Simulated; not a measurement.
GaN:
```
CELL_PARAMETERS angstrom
      0.00000     2.13408     2.13408
      2.13408     0.00000     2.13408
      2.13408     2.13408     0.00000
ATOMIC_POSITIONS crystal
  Ga 0.00000 0.00000 0.00000
  N  0.50000 0.50000 0.50000
```

Tensor components refer to the Cartesian frame of this cell.

**Question.** Give the high-frequency dielectric tensor and the Born effective charge tensors of the independent atoms from DFPT, plane-wave PAW PBE.

**Answer.** 
ε∞:
```
8.55  0.00  0.00
0.00  8.55  0.00
0.00  0.00  8.55
```
Z* of atom 1 (Ga), rows: field, columns: displacement, in e:
```
3.64  0.00  0.00
0.00  3.64  0.00
0.00  0.00  3.64
```
Z* of atom 2 (N), rows: field, columns: displacement, in e:
```
-3.64   0.00   0.00
 0.00  -3.64   0.00
 0.00   0.00  -3.64
```

Static charges for comparison (Bader): Ga1 +1.64, N2 -1.64 e. Born charges measure polarisation by displacement and can exceed these by far.

Space group Fm-3m (rock salt). This is a known high-pressure phase of the composition, computed here at zero pressure and temperature. Symmetry was held in the PBE relaxation; phonons on a q-mesh show no instability. Scalar-relativistic: spin–orbit coupling is off unless named, which matters more the heavier the elements.

Potentials: the later of the program's two PAW sets.
